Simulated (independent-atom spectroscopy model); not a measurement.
## X-ray reflectivity of GaP / Pt / LiNbO₃ / InP

Simulated: specular X-ray reflectivity by Parratt recursion with Névot-Croce roughness and Henke factors; no beam divergence or background; θ is the grazing angle of incidence, not 2θ. Photon energy 6930.3 eV; layers from the top.

```csv
layer,density (g/cm³),thickness (nm),roughness of its top (nm)
GaP,4.05,18.5,0.36
Pt,21.11,41.4,0.8
LiNbO₃,4.2,15,0.51
InP,4.81,substrate,0.71
```

(θ (°), log₁₀ R): (0.070, -0.01), (0.090, -0.01), (0.110, -0.01), (0.130, -0.01), (0.150, -0.02), (0.170, -0.02), (0.190, -0.02), (0.210, -0.03), (0.230, -0.03), (0.250, -0.04), (0.270, -0.04), (0.290, -0.06), (0.310, -0.07), (0.330, -0.10), (0.350, -0.15), (0.370, -0.25), (0.390, -0.40), (0.410, -0.35), (0.430, -0.23), (0.450, -0.18), (0.470, -0.16), (0.490, -0.17), (0.510, -0.20), (0.530, -0.25), (0.550, -0.29), (0.570, -0.33), (0.590, -0.34), (0.610, -0.34), (0.630, -0.34), (0.650, -0.38), (0.670, -0.47), (0.690, -0.60), (0.710, -0.78), (0.730, -0.98), (0.750, -1.18), (0.770, -1.37), (0.790, -1.43), (0.810, -1.46), (0.830, -1.53), (0.850, -1.53), (0.870, -1.46), (0.890, -1.53), (0.910, -1.71), (0.930, -1.76), (0.950, -1.77), (0.970, -1.97), (0.990, -2.37), (1.010, -2.59), (1.030, -2.46), (1.050, -2.34), (1.070, -2.35), (1.090, -2.52), (1.110, -2.52), (1.130, -2.26), (1.150, -2.17), (1.170, -2.34), (1.190, -2.69), (1.210, -2.72), (1.230, -2.58), (1.250, -2.70)

The reflectivity stays below one half from 0.57° on. Away from its ends the grid shows 5 minima deeper than 0.02 in log₁₀ R, and log₁₀ R is -2.7 at 1.25°. Above the critical angle this step would barely resolve the fastest fringes.
